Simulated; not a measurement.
In PBE in a plane-wave PAW code, CaTiO$_{3}$ in the cubic perovskite structure (Pm-3m) relaxes to a = 3.882 Å. Ca has 12 nearest neighbours from 2.75 Å (cuboctahedral); Ti has 6 nearest neighbours from 1.94 Å (octahedral). Against the elements it lies at -3.06 eV/atom, with no fitted shifts.

The Kohn–Sham gap is 1.89 eV (indirect). The valence maximum lies at R and the conduction minimum at Γ.

An equation-of-state fit gives a bulk modulus of 1760 kbar.

A made-up cell: these elements were put on the sites of a structure type; the Crystallography Open Database files this formula in space group No. 221, but the cells were not matched. Its standing as an ambient phase is unchecked. The cell was relaxed with PBE under the symmetry of its start; whether a distortion lowers the energy is not shown. The run is not spin-polarised. The references are the lowest solids computed at this level, not always the standard phases (solids in place of the gases).

Potentials: the later of the program's two PAW sets.
